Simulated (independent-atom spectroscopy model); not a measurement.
Ion backscattering of RbSm₂Ag₃Se₅

Material: RbSm₂Ag₃Se₅, density 6.258 g/cm³ (from a DFT-relaxed cell). Simulated ion backscattering from a thin film (Rutherford cross sections with L'Ecuyer screening, mean atomic weights, no energy loss or resonances); ideal resolution, and atoms about as light as the ion give no peak.

Conditions: 2.3 MeV ⁴He ions, scattering angle 150°.

```
energy (keV)  assignment  relative intensity  kinematic factor  cross section (b/sr)
        1903          Se                75.4            0.8275                  1.29
        1931          Rb                17.9            0.8395                  1.53
        2002          Ag                86.4            0.8706                  2.46
        2082          Sm               100.0            0.9054                  4.28
```
